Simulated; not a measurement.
ZrCl$_{2}$ in space group R3m (No. 160; Zr on 3a, Cl on 3a, Cl on 3a), the unnamed program at the LDA level (PAW). The conduction-band minimum lies on the Γ–S0 line, 37 % of the way from Γ, with 6 equivalent valleys. Second derivatives d²E/dk² of the lowest band at one valley (eV·Å²), along Cartesian directions:

| direction | d²E/dk² |
|---|---|
| [100] | 14.33 |
| [010] | 10.87 |
| [001] | 10.81 |
| [110] | 10.03 |
| [101] | 12.72 |
| [011] | 10.79 |

### Question
Find the principal effective masses, the density-of-states mass and the conductivity mass.

### Answer
Off-diagonal terms follow from H_xy = H[110] − (H_xx + H_yy)/2, and m*/mₑ = 7.620 eV·Å² over each eigenvalue: 0.49, 0.71, 0.80. One valley's DOS mass (m₁m₂m₃)^(1/3) = 0.65, conductivity mass 3/(Σ 1/mᵢ) = 0.63 mₑ.

### Question
What effective density of states Nc follows at 300 K for parabolic valleys?

### Answer
Nc = 2.509e19 × 6 × (0.65)^(3/2) ≈ 7.9e19 cm⁻³.

### Question
With the computed static dielectric constant 9.70 (mean of the diagonal), estimate a hydrogenic donor's binding energy and radius.

### Answer
E = 13.606 eV × 0.63/9.70² ≈ 91 meV; a = 0.529 Å × ε/m* ≈ 8.1 Å. Semilocal masses tend to be too small where the gap is.

The first step of the workflow began from a Materials Project structure, measured or hypothetical; the Crystallography Open Database files this formula in space group No. 160, but the cells were not matched. Its standing as an ambient phase is unchecked. The LDA relaxation kept the symmetry of its start; of distortions, only those at the zone centre were tested. The run is not spin-polarised. A crystal of weakly bound layers computed without a dispersion correction: the cell and the soft elastic constants depend strongly on that. Spin–orbit coupling is left out wherever it is not named.

Potentials: the later of the program's two PAW sets.
